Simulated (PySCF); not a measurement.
CaF+ (SMILES [F][Ca+]): values from several kinds of calculation

**Molecular properties.** Highest occupied level: -14.83 eV (B3LYP/def2-TZVPD, PySCF) [1]. Highest occupied level: -19.65 eV (HF/def2-TZVPD, PySCF) [1]. Highest occupied level: -19.69 eV (HF/def2-TZVPD, PySCF) [2]. Highest occupied level: -13.38 eV (PBE/def2-TZVPD, PySCF) [1]. Highest occupied level: -13.65 eV (r2SCAN/def2-TZVPD, PySCF) [2]. Mean static polarisability: 13.0 bohr³ (B3LYP/def2-TZVPD, PySCF) [1]. Mean static polarisability: 10.3 bohr³ (HF/def2-TZVPD, PySCF) [2]. Mean static polarisability: 10.3 bohr³ (HF/def2-TZVPD, PySCF) [1]. Mean static polarisability: 13.9 bohr³ (PBE/def2-TZVPD, PySCF) [1]. Mean static polarisability: 12.9 bohr³ (r2SCAN/def2-TZVPD, PySCF) [2]. Orbital gap: 7.17 eV (B3LYP/def2-TZVPD, PySCF) [1]. Orbital gap: 14.27 eV (HF/def2-TZVPD, PySCF) [1]. Orbital gap: 14.32 eV (HF/def2-TZVPD, PySCF) [2]. Orbital gap: 5.52 eV (PBE/def2-TZVPD, PySCF) [1]. Orbital gap: 6.81 eV (r2SCAN/def2-TZVPD, PySCF) [2].

[1] gas phase, geometry B3LYP-D3(BJ)/def2-TZVPD. [2] gas phase, geometry PBE-D3(BJ)/def2-TZVPD.

Each value carries the errors of the level beside it; levels differ from row to row.
